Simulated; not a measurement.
A starting guess for Ta:

```yaml
crystal:
  lattice:
    - [2.94168, 0.00000, 0.00000]
    - [-1.47084, 2.54757, 0.00000]
    - [0.00000, 0.00000, 4.80377]
  atoms:
    - { symbol: Ta, position: [0.33333, 0.66667, 0.75000] }
    - { symbol: Ta, position: [0.66667, 0.33333, 0.25000] }
```

What pressure does r²SCAN (plane waves, PAW) find here?

5.5 GPa.

Cell and atoms are relaxed under the start's symmetry. What changes?

The volume grows by 2.8 % and the energy changes by -55 meV/atom; space group P6_3/mmc. Structure at the end of this first relaxation, on a coarse k-mesh:
```yaml
crystal:
  lattice:
    - [2.89137, 0.00000, 0.00000]
    - [-1.44569, 2.50400, 0.00000]
    - [0.00000, 0.00000, 5.10985]
  atoms:
    - { symbol: Ta, position: [0.33333, 0.66667, 0.75000] }
    - { symbol: Ta, position: [0.66667, 0.33333, 0.25000] }
```

The start of the workflow was typed in or built on a structure type; the Crystallography Open Database copy checked does not list it. It is not the phase usual at ambient conditions (space group No. 229). The r²SCAN relaxation kept the symmetry of its start; whether a distortion lowers the energy is not shown. No spin polarisation was allowed. Spin–orbit coupling is left out wherever it is not named.

Potentials: the earlier of the program's two PAW sets. The files were generated under PBE; for other functionals the program regenerates the frozen cores, and for LDA and PBEsol the local potential too.
